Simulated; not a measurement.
Input for the program (plane-wave DFT, PAW):

```yaml
crystal:
  lattice:
    - [4.2535123081, 0.0, 0.0]
    - [0.0, 4.2535123081, 0.0]
    - [0.0, 0.0, 4.2544401082]
  atoms:
    - { symbol: Zr, position: [0.5, 0.5, 0.0] }
    - { symbol: Zr, position: [0.0, 0.5, 0.5] }
    - { symbol: Zr, position: [0.5, 0.0, 0.5] }
    - { symbol: Ag, position: [0.0, 0.0, 0.0] }
basis:
  ecutwfc: 420
kpoints:
  mp_grid: { grid: [10, 10, 10] }
hamiltonian:
  xc: pbesol
scf:
  occupations: { method: gaussian, width: 0.1 }
output:
  forces: true
  stress: true
  eigenvalues: true
relax:
  adjacent_minimum: "off"
  f_tol: 0.01
  max_steps: 30
  cell: { stress_tol: 0.1, fix: [volume] }
```

Command:
```bash
dft run input.yaml --threads 1 --pin off --max-ram 2560MiB --backend cpu --events-out ev --progress --plain --runs-dir out
```

Computed with DFT PBEsol, scalar-relativistic, plane waves, PAW.

Abridged output:

```
Pseudopotentials: kind: paw
Pseudopotential: Zr, paw, valence charge 12, recommended cutoff 420 eV (normal)
Pseudopotential: Ag, paw, valence charge 19, recommended cutoff 420 eV (normal)
Functional definition: PBEsol
Crystal: 4 atoms, lattice volume = 76.973 Å³
Basis set: ecut = 420 eV, 1503 PW (Γ), exchange–correlation on 60×60×60 points (8 copies of the dense FFT grid, shifted against one another)
Bands: 33, of which v1, the nominal top of the filled ones, is band 28 counted from 1 (27 counted from 0)
Symmetry: 16 space group operations
Space group: P4/mmm (ITA 123), of the structure as read, at distance tolerance 4.3e-5 Å
k-points: 126 of 1000
Initial density: superposition of atomic densities (neutral atoms: chi_scale 0, normalization atom), corrected by the library's trained network
Initial wavefunctions: pseudopotential atomic-orbital guess
Functional: x = pbesol(κ = 0.804, μ = 0.12345679), c = pbesol(β = 0.046)
SCF iter   1: F=—  HF=-19908.094813 eV  |F-HF|=—  |Δ(HF+E_count)|=         —  Δρ=4.61e-3  dr2=1.97e-2  ethr=1.77e-3  ⟨swp⟩=3.6  Hψ=12987  notcnv=0
SCF iter   2: F=—  HF=-19908.090826 eV  |F-HF|=—  |Δ(HF+E_count)|=   3.99e-3  Δρ=2.42e-3  dr2=7.07e-3  ethr=3.58e-5  ⟨swp⟩=2.3  Hψ=6471  notcnv=0
SCF iter   3: F=—  HF=-19908.088835 eV  |F-HF|=—  |Δ(HF+E_count)|=   1.99e-3  Δρ=9.13e-4  dr2=4.86e-4  ethr=1.28e-5  ⟨swp⟩=2.1  Hψ=5587  notcnv=0
SCF iter   4: F=—  HF=-19908.088720 eV  |F-HF|=—  |Δ(HF+E_count)|=   1.14e-4  Δρ=2.04e-4  dr2=3.21e-5  ethr=8.84e-7  ⟨swp⟩=2.0  Hψ=6825  notcnv=0
SCF iter   5: F=—  HF=-19908.088694 eV  |F-HF|=—  |Δ(HF+E_count)|=   2.63e-5  Δρ=4.33e-5  dr2=1.66e-6  ethr=5.83e-8  ⟨swp⟩=2.8  Hψ=7074  notcnv=0
SCF iter   6: F=-19908.088694 eV  HF=-19908.088694 eV  |F-HF|=2.32e-8  |Δ(HF+E_count)|=   3.81e-7  Δρ=8.17e-6  dr2=5.12e-8  ethr=1.82e-10  ⟨swp⟩=5.0  Hψ=16587  notcnv=0
SCF 1 converged in 6 iterations: F = -19908.088694 eV  dr2 = 5.12e-8
relax step   1: F+E_penalty+E_count = -19908.08869368 eV  Δ(F+E_penalty+E_count) = +0.000e0 eV  max|allowed force component| = 1.515e-28 eV/Å  Δτ_max = 0.0000 Å  P = +7.631 GPa  Ω = 76.973 Å³  fix = [volume]  reactions: volume +7.631 GPa (6 SCF iters, dr2 threshold 1.00e-7 eV, accepted)
Initial density: handed on by an earlier stage of this run
Initial wavefunctions: pseudopotential atomic-orbital guess (no wavefunctions were taken with the density)
SCF iter   1: F=—  HF=-19908.088710 eV  |F-HF|=—  |Δ(HF+E_count)|=         —  Δρ=8.23e-6  dr2=5.03e-8  ethr=1.59e-8  ⟨swp⟩=3.6  Hψ=25717  notcnv=0
SCF iter   2: F=—  HF=-19908.088694 eV  |F-HF|=—  |Δ(HF+E_count)|=   1.66e-5  Δρ=5.18e-6  dr2=2.13e-8  ethr=9.14e-11  ⟨swp⟩=2.0  Hψ=6643  notcnv=0
SCF iter   3: F=—  HF=-19908.088694 eV  |F-HF|=—  |Δ(HF+E_count)|=   5.32e-9  Δρ=6.84e-7  dr2=2.65e-10  ethr=3.87e-11  ⟨swp⟩=2.0  Hψ=5152  notcnv=0
SCF iter   4: F=-19908.088694 eV  HF=-19908.088694 eV  |F-HF|=3.27e-11  |Δ(HF+E_count)|=  2.55e-11  Δρ=2.38e-7  dr2=5.16e-11  ethr=1.00e-12  ⟨swp⟩=4.3  Hψ=12982  notcnv=0
SCF 2 converged in 4 iterations: F = -19908.088694 eV  dr2 = 5.16e-11
SCF converged after 4 iterations
Free energy (F): -19908.088694 eV
Harris-Foulkes:  -19908.088694 eV  (|F-HF|=3.27e-11)
Internal energy: -19908.065201 eV  (E = F + TS)
E sigma→0 (E₀):  -19908.076947 eV
Entropy (-TS):   -0.023493 eV (-5.873 meV/atom)
Fermi energy:    16.541815 eV
--- Per-component energies (eV) ---
  E_band       = -444.657096
  E_kinetic    = 1535.974538
  E_local      = -4278.181512  (includes V_loc(G=0)·N_el)
  E_nonlocal   = 327.851219
  E_hartree    = 1717.324124
  E_xc         = -669.744147
  E_vxc        = -811.732846  (∫ρ·V_xc dr)
  E_paw        = -12533.263745  (= ΣΔE_a)
  E_vpaw       = -653.216803  (= ΣTr[D̂ρ^β])
  E_aug_tail   = 0.000363  (compensation charges beyond the density's cutoff)
  E_ewald      = -6008.845941
  E_core_change = 0.819900  (= ΣΔE_core)
  E_smearing   = -0.023493  (= −TS)
--- Forces (eV/Å), atoms counted from 1 ---
  atom   1  Zr     0.00000000     0.00000000     0.00000000
  atom   2  Zr     0.00000000     0.00000000     0.00000000
  atom   3  Zr     0.00000000     0.00000000     0.00000000
  atom   4  Ag     0.00000000     0.00000000     0.00000000
--- Stress (GPa, compression-positive) ---
        7.634410       0.000000       0.000000
        0.000000       7.634410       0.000000
        0.000000       0.000000       7.625699
  P = ⅓ Tr σ = 7.6315 GPa (76.315 kbar)
--- Band table (eV; the first three rows and the last of 126) ---
  k-point 0: bands = ["-75.8603", "-39.3263", "-39.3263", "-39.3263", "-31.7712", "-31.4711", "-31.4707", "-10.3246", "-10.3245", "-10.3245", "-9.6091", "-9.6091", "-9.6088", "-9.1926", "-9.1924", "-9.1924", "10.1582", "10.9105", "10.9108", "11.2225", "11.2226", "11.2226", "12.6133", "15.4739", "15.4743", "15.4743", "16.1518", "16.1533", "19.6587", "19.6622", "19.6622", "20.1203", "20.1204"]
  k-point 1: bands = ["-75.8603", "-39.3263", "-39.3263", "-39.3263", "-31.7647", "-31.4776", "-31.4706", "-10.3094", "-10.3094", "-10.3020", "-9.6152", "-9.6152", "-9.6123", "-9.2256", "-9.2043", "-9.2043", "10.2783", "10.9518", "10.9592", "11.2375", "11.2606", "11.2606", "12.7150", "15.4624", "15.5183", "15.5183", "16.0051", "16.2271", "19.0270", "19.0270", "19.4257", "20.0360", "20.6733"]
  k-point 2: bands = ["-75.8603", "-39.3265", "-39.3263", "-39.3263", "-31.7461", "-31.4964", "-31.4703", "-10.2668", "-10.2668", "-10.2352", "-9.6346", "-9.6346", "-9.6215", "-9.3193", "-9.2354", "-9.2354", "10.6196", "11.0603", "11.1012", "11.2774", "11.3642", "11.3642", "13.0026", "15.4307", "15.5638", "15.6276", "15.6276", "16.4515", "18.3316", "18.3316", "18.9191", "19.8292", "20.7304"]
  k-point 125: bands = ["-75.8603", "-39.3267", "-39.3267", "-39.3267", "-31.5690", "-31.5686", "-31.5686", "-10.7194", "-10.2416", "-10.2412", "-10.2412", "-9.2289", "-9.2289", "-9.2284", "-9.2157", "-9.2149", "11.1056", "11.1057", "11.1057", "11.8144", "11.8149", "12.0094", "14.9858", "14.9874", "14.9874", "17.4457", "17.4457", "17.4464", "17.4464", "17.4467", "17.4480", "18.7284", "19.7615"]
--- Relaxed structure (1 steps of the walk, 1 accepted, 1 SCFs on fresh bases) ---
  F+E_penalty+E_count = -19908.08869369 eV   max|allowed force component| = 9.861e-29 eV/Å   (the final SCF, on the basis selected at the relaxed cell)
  cell:  # Å, volume = 76.9729 Å³
    - [4.2535123081, 0.0, 0.0]
    - [0.0, 4.2535123081, 0.0]
    - [0.0, 0.0, 4.2544401082]
  atoms:
    - { symbol: Zr, position: [0.49999999, 0.49999999, 0.0] }
    - { symbol: Zr, position: [0.0, 0.49999999, 0.49999999] }
    - { symbol: Zr, position: [0.49999999, 0.0, 0.49999999] }
    - { symbol: Ag, position: [0.0, 0.0, 0.0] }
```

The relaxation met its thresholds.

Time: 34 s on 1 thread of Arm Neoverse V1, on a shared host, peak memory 0.52 GiB.